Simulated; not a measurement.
KF:
```cif
data_FK
_chemical_formula_sum 'K1 F1'
_space_group_name_H-M_alt 'P 1'
_space_group_IT_number 1
_cell_length_a 3.17935
_cell_length_b 3.17935
_cell_length_c 3.17935
_cell_angle_alpha 90.000
_cell_angle_beta 90.000
_cell_angle_gamma 90.000
loop_
_space_group_symop_operation_xyz
  'x, y, z'
loop_
_atom_site_label
_atom_site_type_symbol
_atom_site_fract_x
_atom_site_fract_y
_atom_site_fract_z
_atom_site_occupancy
K1 K 0.00000 0.00000 0.00000 1
F1 F 0.50000 0.50000 0.50000 1
```

Relaxed with plane-wave PAW r²SCAN. Indices refer to the conventional cell of Pm-3m, a = b = c = 3.1794 Å, α = β = γ = 90.00°.

### Question
Simulate the powder diffraction pattern (Cu Kα, λ = 1.54184 Å; lines above 1 %) up to 2θ = 90°.

### Answer
Simulated powder pattern, Cu Kα, λ = 1.54184 Å (kinematic, ideal powder, no thermal factors, no anomalous dispersion; the 30 strongest lines at most, above 1 %, up to 2θ = 90°):

| 2θ (°) | d (Å) | I/Imax (%) | hkl |
|---|---|---|---|
| 28.07 | 3.179 | 17 | (100) |
| 40.11 | 2.248 | 100 | (110) |
| 49.67 | 1.836 | 4.2 | (111) |
| 58.02 | 1.590 | 14 | (200) |
| 65.67 | 1.422 | 5.4 | (210) |
| 72.87 | 1.298 | 25 | (211) |
| 86.60 | 1.124 | 7.5 | (220) |

The workflow started from a Materials Project entry (that database holds measured and hypothetical structures alike); the Crystallography Open Database copy checked does not list it. It is not the phase usual at ambient conditions (space group No. 225). Symmetry was held in the r²SCAN relaxation; phonons on a q-mesh show no instability.

Potentials: the later of the program's two PAW sets.
